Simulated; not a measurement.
Input and command of a calculation (plane waves; scalar-relativistic PAW potentials unless the input names others):

```yaml
crystal:
  lattice:
    - [0.9385879797, 0.0, -4.8431149316]
    - [0.0, 3.8566542192, 0.0]
    - [11.8529742054, 0.0, -0.5690227614]
  atoms:
    - { symbol: Ga, position: [0.2534772297, 0.0, 0.3906689496] }
    - { symbol: Ga, position: [0.2034772297, 0.5, 0.8906689496] }
    - { symbol: Ni, position: [0.9027640094, 0.0, 0.9655995018] }
    - { symbol: Ni, position: [0.9527640094, 0.5, 0.4655995018] }
    - { symbol: Ni, position: [0.6525979147, 0.0, 0.1693182024] }
    - { symbol: Ni, position: [0.6025979147, 0.5, 0.6693182024] }
    - { symbol: Ni, position: [0.2552374183, 0.0, 0.7566577198] }
    - { symbol: Ni, position: [0.3052374183, 0.5, 0.2566577198] }
    - { symbol: Ni, position: [0.4039358447, 0.0, 0.9654723773] }
    - { symbol: Ni, position: [0.4539358447, 0.5, 0.4654723773] }
    - { symbol: Ge, position: [0.6560754514, 0.0, 0.5343757031] }
    - { symbol: Ge, position: [0.7060754514, 0.5, 0.0343757031] }
    - { symbol: Ge, position: [0.159705892, 0.0, 0.1496802949] }
    - { symbol: Ge, position: [0.109705892, 0.5, 0.6496802949] }
    - { symbol: Ge, position: [0.7450051397, 0.0, 0.7802282511] }
    - { symbol: Ge, position: [0.7950051397, 0.5, 0.2802282511] }
basis:
  ecutwfc: 420
kpoints:
  mp_grid: { grid: [8, 10, 4] }
hamiltonian:
  xc: PBE-sol
scf:
  occupations: { method: gaussian, width: 0.15 }
  max_iter: 100
output:
  forces: true
  eigenvalues: true
  stress: true
```

```bash
dft run input.yaml --threads 2 --pin off --max-ram 5120MiB --backend cpu --events-out ev --progress --plain --runs-dir out
```

Problem. What will the program do with this input?

Solution. The program refuses it, because of an unknown functional (hamiltonian.xc: "pbe" → "PBE-sol"; the functional meant is spelt pbesol). With the sound run's settings it is accepted.

Abridged log:
```
Error: YAML parse error: error: line 28 column 7: hamiltonian.xc: unknown variant `PBE-sol`, expected one of `lda`, `lda-pw`, `pw92`, `pbe`, `pbesol`, `rpbe`, `revpbe`, `blyp`, `pbe0`, `revpbe0`, `b3lyp`, `b3lyp5`, `hse06`, `wpbeh`, `hiss`, `lc_wpbe`, `cam_b3lyp`, `hf`, `r2scan`, `r2scanh`, `r2scan0`, `r2scan50`
  --> <input>:28:7
   |
26 |   mp_grid: { grid: [8, 10, 4] }
27 | hamiltonian:
28 |   xc: PBE-sol
   |       ^ hamiltonian.xc: unknown variant `PBE-sol`, expected one of `lda`, `lda-pw`, `pw92`, `pbe`, `pbesol`, `rpbe`, `revpbe`, `blyp`, `pbe0`, `revpbe0`, `b3lyp`, `b3lyp5`, `hse06`, `wpbeh`, `hiss`, `lc_wpbe`, `cam_b3lyp`, `hf`, `r2scan`, `r2scanh`, `r2scan0`, `r2scan50`
29 | scf:
30 |   occupations: { method: gaussian, width: 0.15 }
   |
```